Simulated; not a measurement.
**CaSn₂, settings compared**

The input file (plane waves):

```yaml
crystal:
  lattice:
    - [2.98642, 5.005391, -0.052766]
    - [-2.89262, 4.951236, -0.01299]
    - [-0.054314, -0.05184, 7.838076]
  atoms:
    - { symbol: Ca, position: [0.496471, 0.514676, 0.511849] }
    - { symbol: Ca, position: [0.511229, 0.98959, 0.83406] }
    - { symbol: Ca, position: [0.042347, 0.463671, 0.155108] }
    - { symbol: Sn, position: [0.16816, 0.183237, 0.500698] }
    - { symbol: Sn, position: [0.819185, 0.368743, 0.835883] }
    - { symbol: Sn, position: [0.658792, 0.156763, 0.175953] }
    - { symbol: Sn, position: [0.811543, 0.850228, 0.505555] }
    - { symbol: Sn, position: [0.153567, 0.682104, 0.841223] }
    - { symbol: Sn, position: [0.324373, 0.851269, 0.169149] }
kpoints:
  mp_grid: { grid: [4, 4, 3], shift: [0.0, 0.0, 0.5] }
magnetization:
  spin_polarized: false
scf:
  occupations: { method: cold, width: 0.1227 }
hamiltonian:
  pseudopotentials: { kind: paw }
  xc: pbe
basis:
  ecutwfc: 420
output:
  forces: true
  stress: true
  eigenvalues: true
  write_density: true
  write_potential: true
  elf: true
  volumetric_format: npy
```

Run with:

```bash
dft run input.yaml --threads 1 --pin off --max-ram 2560MiB --backend cpu --events-out ev --progress --plain --runs-dir out
```

Origin of the cell: a cell with some sites substituted, so it need not be a known compound.

Output of this run (shortened):

```
Pseudopotentials: kind: paw
Pseudopotential: Ca, paw, valence charge 10, recommended cutoff 420 eV (normal), Ca.paw
Pseudopotential: Sn, paw, valence charge 14, recommended cutoff 420 eV (normal), Sn.paw
Functional definition: PBE
  exchange = pbe_x(kappa = kappa, mu = beta*pi^2/3)
  correlation = pbe_c(beta = beta)
Crystal: 9 atoms, lattice volume = 229.362 Å³
Basis set: ecut = 420 eV, 4487 PW (Γ), exchange–correlation on 80×80×108 points (8 copies of the dense FFT grid, shifted against one another)
Bands: 69, of which v1, the nominal top of the filled ones, is band 57 counted from 1 (56 counted from 0)
Symmetry: 1 space group operations
Space group: P1 (ITA 1), of the structure as read, at distance tolerance 6.1e-5 Å
k-points: 26 of 48 (time reversal used)
[… 4 lines left out …]
Initial density: superposition of atomic densities (neutral atoms: chi_scale 0, normalization atom), corrected by the library's trained network
Functional: x = pbe(κ = 0.804, μ = 0.219515), c = pbe(β = 0.066725)
SCF iter   1: F=—  HF=-41597.997966 eV  Δρ=1.88e-3  dr2=2.55e-2
SCF iter   2: F=—  HF=-41597.997166 eV  S|Δr|=    0.00e0  Δρ=1.19e-3  dr2=1.04e-2
SCF iter   3: F=—  HF=-41597.995785 eV  S|Δr|=    0.00e0  Δρ=2.09e-4  dr2=2.42e-4
SCF iter   4: F=—  HF=-41597.995763 eV  S|Δr|=    0.00e0  Δρ=8.94e-5  dr2=2.82e-5
SCF iter   5: F=—  HF=-41597.995892 eV  S|Δr|=    0.00e0  Δρ=2.61e-5  dr2=2.29e-6
SCF iter   6: F=—  HF=-41597.995891 eV  S|Δr|=    0.00e0  Δρ=6.96e-6  dr2=1.80e-7
SCF iter   7: F=-41597.995891 eV  HF=-41597.995891 eV  S|Δr|=    0.00e0  Δρ=1.76e-6  dr2=1.19e-8
SCF 1 converged in 7 iterations: F = -41597.995891 eV  dr2 = 1.19e-8
SCF converged after 7 iterations
Stability not checked: this state was not tested for a lower state beside it, because cold or Methfessel-Paxton smearing, or corrected tetrahedra, fill the levels in a way that the test cannot read (fill_not_monotonic; […]
Free energy (F): -41597.995891 eV
Harris-Foulkes:  -41597.995891 eV  (|F-HF|=3.90e-9)
Internal energy: -41598.000703 eV  (E = F + TS)
E sigma→0 (E₀):  -41597.997495 eV
Entropy (-TS):   0.004811 eV (0.535 meV/atom)
Fermi energy:    10.645320 eV
--- Per-component energies (eV) ---
  E_band       = -807.464712
  E_kinetic    = 1969.594204
  E_local      = -7019.233059  (includes V_loc(G=0)·N_el)
  E_nonlocal   = -2.390359
  E_hartree    = 3833.938013
  E_xc         = -2714.025939
  E_vxc        = -1099.269445  (∫ρ·V_xc dr)
  E_paw        = -27392.231661  (= ΣΔE_a)
  E_vpaw       = -2324.041683  (= ΣTr[D̂ρ^β])
  E_aug_tail   = -0.000022  (compensation charges beyond the density's cutoff)
  E_ewald      = -10273.651880
  E_smearing   = 0.004811  (= −TS)
  Σ components = -41597.995891   (vs F -41597.995891, Δ=0.00e0)
--- Forces (eV/Å), atoms counted from 1 ---
  atom   1  Ca    -0.158234    -0.175252    -0.474451
  atom   2  Ca    -0.532455     0.090573     0.111018
[… 2 lines left out …]
  atom   5  Sn     0.640111    -0.401876    -0.123460
  atom   6  Sn     0.324381     0.445856    -0.058214
  atom   7  Sn     0.482680     0.186295    -0.344805
  atom   8  Sn    -0.088973     0.231852    -0.461638
  atom   9  Sn     0.421761    -0.288223     0.173993
  max |Σ_I F_I| component: 2.80e-5 eV/Å
--- Stress (GPa, compression-positive) ---
        4.525371      -0.401524       0.961388
       -0.401524       4.810678       0.131675
        0.961388       0.131675      11.495020
  P = ⅓ Tr σ = 6.9437 GPa (69.437 kbar)
```

The same input was run again with these changes:

1. `scf.initial_density.chi_scale` default → 0.0; `scf.lower_state_search` default → standard
2. `scf.occupations.width` 0.1227 → default; `scf.occupations.method` cold → tetrahedron_uncorrected
3. `scf.mixing.algorithm` default → broyden; `scf.mixing.beta` default → 0.2; `basis.ecutwfc` 420 → "450 eV"; `total_charge` default → -1
4. `crystal.lattice` scaled; `scf.max_iter` default → 75

```
 run        end  SCF iterations  P (GPa)  max force component (eV/Å)  gap on mesh (eV)  moment (μB)  ΔE(σ→0) (meV/atom)
base  converged               7     6.94                       0.930              none            –                   0
   1  converged               8     6.94                       0.929              none            –                0.00
   2  converged               7     7.01                       0.924              none            –               12.73
   3  converged              12        –                       0.953              none            –                   –
   4  converged              10  6143.52                      42.028              none            –                   –
```

Energies are compared only where functional, datasets, charge and starting cell are the same.

Not properties of the system: run 4 (a lattice far too small).

Caveats of the base run: the k mesh is coarse if the cell is a metal.

Run 3: charged cell with a uniform background, whose pressure depends on convention; no moments, though an odd count or open d shells may carry them.

The base run ran for 92 s on 1 thread of Arm Neoverse N1, on a shared host, peak memory 0.57 GiB, from the program's own first density.
